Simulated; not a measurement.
LuF3:
```cif
data_F18Lu6
_chemical_formula_sum 'Lu6 F18'
_space_group_name_H-M_alt 'P-3c1'
_space_group_IT_number 165
_space_group_name_Hall '-P 3 2"c'
_cell_length_a 6.65779
_cell_length_b 6.65779
_cell_length_c 6.84534
_cell_angle_alpha 90.000
_cell_angle_beta 90.000
_cell_angle_gamma 120.000
loop_
_atom_site_label
_atom_site_type_symbol
_atom_site_symmetry_multiplicity
_atom_site_Wyckoff_symbol
_atom_site_fract_x
_atom_site_fract_y
_atom_site_fract_z
_atom_site_occupancy
Lu1 Lu 6 f 0.34685 0.34685 0.25000 1
F1 F 2 a 0.00000 0.00000 0.25000 1
F2 F 4 d 0.33333 0.66667 0.18213 1
F3 F 12 g 0.37567 0.07034 0.07815 1
```

Relaxed at zero pressure with DFT-r²SCAN with PAW potentials.

Task: The volume is raised by 3 % and shape and atoms relax at that volume. What pressure results, and how do the axes share the change?

Result: -4.1 GPa; a 1.0 %, b 1.0 %, c 0.9 %; the energy rises by 4 meV/atom.

Task: The gap sampled on the k-mesh is 8.67 eV before. And after?

Result: 8.42 eV.

Task: Give the new structure.

Result: 
Space group P-3c1 (No. 165); a = b = 6.727 Å, c = 6.905 Å, α = β = 90.00°, γ = 120.00°

```json
[
 {"atom": "Lu", "site": "6f", "symmetry": ".2.", "x": "0.3476", "y": "0.3476", "z": "0.2500"},
 {"atom": "F", "site": "2a", "symmetry": "32.", "x": "0.0000", "y": "0.0000", "z": "0.2500"},
 {"atom": "F", "site": "4d", "symmetry": "3..", "x": "0.3333", "y": "0.6667", "z": "0.1844"},
 {"atom": "F", "site": "12g", "symmetry": "1", "x": "0.3767", "y": "0.0721", "z": "0.0776"}
]
```

The phase is kept; no other phase was compared at this pressure.

The workflow started from a Materials Project entry (that database holds measured and hypothetical structures alike); the Crystallography Open Database copy checked does not list it. Its standing as an ambient phase is unchecked. The cell was relaxed with r²SCAN under the symmetry of its start; its stability against distortions is not shown here. Scalar-relativistic: spin–orbit coupling is off unless named, which matters more the heavier the elements.

Potentials: the later of the program's two PAW sets.
